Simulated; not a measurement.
TiTe₂:
```
CELL_PARAMETERS angstrom
      1.88058     1.08575     7.04097
     -1.88058     1.08575     7.04097
      0.00000    -2.17151     7.04097
ATOMIC_POSITIONS crystal
  Ti 0.00021 0.00021 0.00021
  Te 0.75051 0.75051 0.75051
  Te 0.58258 0.58258 0.58258
```

Relaxed with PBE. Special points in fractions of this cell's reciprocal vectors: Γ (0.000, 0.000, 0.000); T (0.500, 0.500, 0.500); H2 (0.817, 0.183, 0.500); H0 (0.500, -0.183, 0.183); L (0.500, 0.000, 0.000); S0 (0.341, -0.341, 0.000); S2 (0.659, 0.000, 0.341); F (0.500, 0.000, 0.500).

Task: List the band energies nearest the Fermi level at these points for PBE (plane waves, PAW).

Result: In eV from the Fermi level; about four levels below and three above (degenerate sets whole), none deeper than 8.9 eV; points with the same levels are listed once.

| k | below | above |
|---|---|---|
| Γ | -0.97 -0.97 -0.25 -0.25 | 0.26 0.54 2.48 2.48 |
| T | -1.00 -1.00 -0.21 -0.21 | 1.05 2.62 2.62 |
| H2 | -3.34 -2.74 -2.36 -0.92 | 0.64 1.34 2.00 |
| L | -1.53 -0.65 -0.51 -0.01 | 1.47 1.72 2.88 2.89 |
| S0 | -3.38 -2.73 -2.38 -0.92 | 0.64 1.33 2.00 |
| F | -2.53 -1.40 -1.18 -0.74 | 0.03 1.44 1.75 |

Space group R3m. The cell is a constructed one: a structure type filled with these elements; neither database checked (COD, Materials Project) lists it. COD files the formula under space group No. 164, so this cell is another polymorph or a model. Whether it is the stable phase at ambient conditions was not checked. Symmetry was held in the PBE relaxation; its stability against distortions is not shown here. No spin polarisation was allowed. A crystal of weakly bound layers computed without a dispersion correction: the cell and the soft elastic constants depend strongly on that. Scalar-relativistic: spin–orbit coupling is off unless named, which matters more the heavier the elements.

Potentials: the later of the program's two PAW sets.
